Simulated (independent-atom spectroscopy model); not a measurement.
# Angle-resolved photoemission from 0.97 nm MoSe₂ on GaN

Calculated: angle-resolved photoelectron peak ratio of a uniform film on a substrate, with effective attenuation lengths from TPP-2M inelastic mean free paths (nominal band gaps) corrected for elastic scattering by the single-scattering albedo, Dirac-Hartree-Slater cross sections, magic-angle geometry in the dipole approximation. Angles are from the surface normal. Film MoSe₂ (6.21 g/cm³) on GaN (6.15 g/cm³), photon energy 1486.7 eV, peaks Mo 3p3/2 (film) and Ga 2p3/2 (substrate).

Attenuation lengths: 1.72 nm for the film peak in the film, 0.741 nm for the substrate peak in the film and 0.707 nm in the substrate.

The ratio is R = R∞·[1 − exp(−d/(L_f cos θ))]/exp(−d/(L_s cos θ)), with L_f and L_s the first two lengths and R∞ = 0.2282 the ratio of the bulk signals, which holds the third.

| emission angle (°) | film/substrate ratio |
| --- | --- |
| 0 | 0.364 |
| 10 | 0.376 |
| 20 | 0.414 |
| 30 | 0.495 |
| 40 | 0.656 |
| 45 | 0.798 |
| 50 | 1.02 |
| 55 | 1.40 |
